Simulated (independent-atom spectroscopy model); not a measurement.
# ZnSe: microprobe k-ratios

Material: ZnSe, density 5.27 g/cm³ (nominal value). k-ratios are calculated against notional pure-element standards by Monte Carlo with 8000 tracks; absorption is included, secondary fluorescence is not, and H to Be give no line.

Beam 15 keV at normal incidence, take-off angle 52.5°.

```
 line  mass share (%)  k-ratio  k / mass fraction  escaping fraction  mean depth (nm)
Zn Kα            45.3    0.472               1.04               0.99              200
Se Lα            54.7    0.357               0.65               0.53              340
```

Run: 0.62 s of CPU time on 1 thread of Intel(R) Xeon(R) Processor @ 2.60GHz (shared host), peak memory 0.87 GiB. The time includes the standards where they had not yet been cached.
